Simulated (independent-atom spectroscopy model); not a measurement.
## Electron backscattering and penetration of SiSnPd₅

Material: SiSnPd₅, density 10.248 g/cm³ (from a DFT-relaxed cell). Monte Carlo simulation with 6000 electron tracks, free-atom Dirac elastic cross sections and the Joy-Luo stopping power; no straggling, secondaries or channelling.

Input settings:

```yaml
task: "sem"
elements: ["Si", "Sn", "Pd"]
counts: [1, 1, 5]
density: 10.248   # g/cm^3
beam_energy: [2, 7, 15]   # keV
tilt: 0   # deg
```

Beam tilt 0° from the normal.

| beam (keV) | backscatter coefficient | mean exit energy / beam energy | depth holding 99 % of tracks (nm) | median deposition depth (nm) | radius holding 90 % of exits (nm) |
| --- | --- | --- | --- | --- | --- |
| 2 | 0.38 | 0.72 | 30 | 8.4 | 13 |
| 7 | 0.38 | 0.73 | 180 | 52 | 88 |
| 15 | 0.38 | 0.73 | 580 | 170 | 320 |

Run: 0.63 s of CPU time on 1 thread of Intel(R) Xeon(R) Processor @ 2.60GHz (shared host), peak memory 0.87 GiB.
